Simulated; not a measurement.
PbI2 (CdI2 type)

```yaml
crystal:
  lattice:
    - [4.55901, 0.00000, 0.00000]
    - [-2.27951, 3.94822, 0.00000]
    - [0.00000, 0.00000, 6.97266]
  atoms:
    - { symbol: Pb, position: [0.00000, 0.00000, 0.00000] }
    - { symbol: I, position: [0.33333, 0.66667, 0.27094] }
    - { symbol: I, position: [0.66667, 0.33333, 0.72906] }
```

In each cell atom 1 (Pb, nearest neighbour I at 3.240 Å; its periodic images, 4.6 Å or more away, move with it) moves by s·(0.707, 0.707, 0.000) (along Cartesian [110]), the rest being held.

These are PBE-D3(BJ) (plane waves to 420 eV, PAW, scalar-relativistic) values and carry that method's errors. k mesh 7×7×4 (Γ-centred), Fermi-Dirac smearing 0.05 eV. Energies are smeared free energies. PbI2 was relaxed with its symmetry unable to fall. Spin-orbit coupling is left out, though I and Pb are heavy. ΔE is measured from the undisplaced structure.

```
s (Å)   ΔE (meV/cell)
------  -------------
-0.320           89.3
-0.256           55.0
-0.192       withheld
-0.128           13.0
-0.064            3.2
0.000             0.0
0.064             3.2
0.128            13.0
0.192        withheld
0.256            55.0
0.320            89.3
```

**Question.** Fit an even polynomial form (powers 2, 4) to the given rows and predict ΔE at s = 0.192.

**Answer.** Least squares on the 9 given rows: ΔE = (780.1)·s² + (898.4)·s⁴, in meV/cell with s in Å; root-mean-square residual 0.01 meV/cell. At 0.192 the fit gives 30.0 meV/cell; the calculation gives 29.9 meV/cell, so the interpolation is off by 0.1 (+0.3 %). The quadratic term alone would give 28.8 meV/cell.

(For displaced atoms, the force is minus the slope of the energy, and its curvature is a force constant, which sets phonon frequencies.)
